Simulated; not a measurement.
ErAg: a first pass over candidate cells

Level of theory: DFT PBE, scalar-relativistic, plane waves, PAW, and for the lanthanide a 4f-in-core norm-conserving potential. Each cell gets a short relaxation within its symmetry: 770 eV, a coarse mesh through Γ, smearing of 0.2 eV, at most 16 steps to 0.08 eV/Å and 0.8 GPa. No spin polarisation. Energies are free energies per atom, good to about 0.1 eV/atom between metallic cells, end volumes are rough, and groups of ends are read at 0.1 Å.

The candidates are structure types from databases with the species swapped and random cells on Wyckoff sites, with guessed sizes.

```tsv
#	made from	sites	V start (Å³/atom)
1	CoPt cell (P4/mmm)	Er 1a; Ag 1d	22.5
2	ZrH cell (P4_2/mmc)	Er 2d; Ag 2f	23.8
3	MgSe cell (Fm-3m)	Er 4a; Ag 4b	20.1
4	CdAg cell (Cmmm)	Er 2c; Ag 2a	19.1
5	random sites (R-3m)	Er 3b; Ag 3a	22.6
6	random sites (P4/mmm)	Er 1d; Ag 1b	23.1
7	ScTe cell (P6_3/mmc)	Er 4f; Ag 2c, 2a	21.6
8	random sites (Fd-3m)	Er 8a; Ag 8b	27.7
9	random sites (I4_1/amd)	Er 4a; Ag 4b	25.7
10	random sites (P6_3mc)	Er 2b; Ag 2b	27.3
11	random sites (Fd-3m)	Er 8a, 8b; Ag 16c	25.4
12	random sites (F-43m)	Er 4a; Ag 4c	22.2
13	random sites (P-6m2)	Er 1a; Ag 1c	25.7
14	random sites (Immm)	Er 2d; Ag 2b	26.6
15	TeRh cell (P6_3/mmc)	Er 2c; Ag 2a	18.2
16	random sites (P-6m2)	Er 1b, 1d; Ag 2g	25.0
17	EuAs cell (P-6m2)	Er 1b, 1c; Ag 2i	23.7
18	TmAg cell (Pm-3m)	Er 1a; Ag 1b	22.7
19	random sites (P4_2mc)	Er 2c; Ag 2a	22.7
20	TbSm cell (P-6m2)	Er 1e; Ag 1b	28.6
21	random sites (P6/mmm)	Er 1a; Ag 1b	23.0
22	random sites (P6mm)	Er 1a; Ag 1a	24.3
23	YRh cell (Pm-3m)	Er 1b; Ag 1a	24.0
24	random sites (P6/mmm)	Er 2d; Ag 2e	26.3
```

Question: Rank the ends, and say which starts fall together.

Answer: The lowest end has space group Pm-3m (No. 221) and 23.2 Å³/atom; candidates 1, 4, 5, 18 and 23 all fall into it. The lowest start before relaxing, candidate 23, is one of them.

```tsv
#	E start (eV/atom)	E end (eV/atom)	end group	V end (Å³/atom)	finished	same end as
23	0.01	0.00	Pm-3m	23.2	yes	-
1	0.16	0.01	Pm-3m	23.4	yes	23
18	0.02	0.02	Pm-3m	23.3	yes	23
5	0.06	0.02	Pm-3m	23.4	yes	23
4	0.54	0.03	P4/mmm	23.3	yes	23
20	0.50	0.24	P-6m2	25.4	yes	-
7	0.55	0.25	P6_3/mmc	25.7	yes	-
15	1.21	0.28	P6_3/mmc	26.3	yes	-
3	0.72	0.29	Fm-3m	26.3	yes	-
14	0.79	0.29	Immm	26.1	yes	-
8	0.52	0.29	Fd-3m	21.6	yes	-
9	0.42	0.30	I4_1/amd	21.6	yes	-
17	0.37	0.30	P6_3/mmc	26.6	yes	-
10	1.26	0.60	P6_3/mmc	31.3	yes	-
6	0.84	0.72	P4/mmm	27.3	yes	-
22	1.06	0.79	P6/mmm	25.2	yes	-
21	0.83	0.79	P6/mmm	25.2	yes	22
19	2.11	0.79	P4_2/mmc	33.7	yes	-
12	1.93	0.84	F-43m	33.9	yes	-
2	1.64	0.89	P4_2/mmc	34.1	yes	-
24	1.28	0.99	P6/mmm	30.2	yes	-
13	1.97	1.05	P-6m2	32.5	yes	-
16	4.35	1.88	P-6m2	52.9	yes	-
11	4.12	2.12	Fd-3m	51.1	yes	-
```

Energies count from the lowest end; groups are read at 0.1 Å. Ends are matched loosely, so a merged end can be a slightly distorted copy, and ends listed apart can be strained forms of one structure.

The runs shown took about 21 CPU minutes on Arm Neoverse V2, a shared host. Some candidate types were left out of the draw beforehand, so a known form may be missing.

The lanthanide is trivalent by construction, without f bands, f moments or other valences.
